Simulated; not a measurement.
Question: Name crystals whose computed values (DFT-r²SCAN with PAW potentials) fall in these windows: B₀ by P(V) fit (GPa) 58 to 71; gap (eV) 7.5 to 9.4; electron conductivity mass (mₑ) 0.46 to 0.59.

Answer: 

| crystal | B₀ by P(V) fit (GPa) | gap (eV) | electron conductivity mass (mₑ) |
|---|---|---|---|
| RbAlF4, P4/mmm (Rb on 1a, Al on 1d, F on 2h, F on 2e) | 62.5 | 8.06 | 0.50 |
Others may fit too.

Standing as an ambient phase not checked: RbAlF4, P4/mmm (Rb on 1a, Al on 1d, F on 2h, F on 2e). The cell was relaxed under the symmetry of its start. Scalar-relativistic: spin–orbit coupling is off unless named, which matters more the heavier the elements.

Potentials: the later of the program's two PAW sets.
